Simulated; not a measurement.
The cell whose phonons are given is a generated cell of Ga: the first start was made by placing the elements on the sites of a structure type, and the end was not matched to a known phase here, so it may be hypothetical. Known forms of Ga include space group No. 64.

Phonons of a relaxed structure of Ga by density-functional perturbation theory (low response-accuracy setting, no LO–TO term) at the zone centre. All values below come from r2SCAN (plane waves to 500 eV, PAW, scalar-relativistic). Γ-centred k-mesh 16×16×16, Fermi–Dirac smearing 0.05 eV. The values are rounded to 5 cm⁻¹; in metals and narrow-gap cells they move by 10 % and more with mesh and smearing.

```cif
data_Ga2
_chemical_formula_sum 'Ga2'
_space_group_name_H-M_alt 'P 1'
_space_group_IT_number 1
_cell_length_a 4.47706
_cell_length_b 4.47706
_cell_length_c 4.47706
_cell_angle_alpha 138.079
_cell_angle_beta 138.079
_cell_angle_gamma 60.782
loop_
_space_group_symop_operation_xyz
  'x, y, z'
loop_
_atom_site_label
_atom_site_type_symbol
_atom_site_fract_x
_atom_site_fract_y
_atom_site_fract_z
_atom_site_occupancy
Ga1 Ga 0.84089 0.84089 0.00000 1
Ga2 Ga 0.15911 0.15911 0.00000 1
```

Space group I4/mmm (No. 139), AFLOW prototype A_tI4_139_e (as in Si).

```json
[
 {"q": "Γ", "wavenumbers (cm⁻¹; i marks imaginary)": "0 (×3), 110 (×2), 280"}
]
```

Q: What do these wavenumbers say about the structure?

A: No instability shows at these points (nothing beyond 15i cm⁻¹, the threshold used here). Other wavevectors were not sampled, so this does not prove stability.

No spin polarisation in the result.
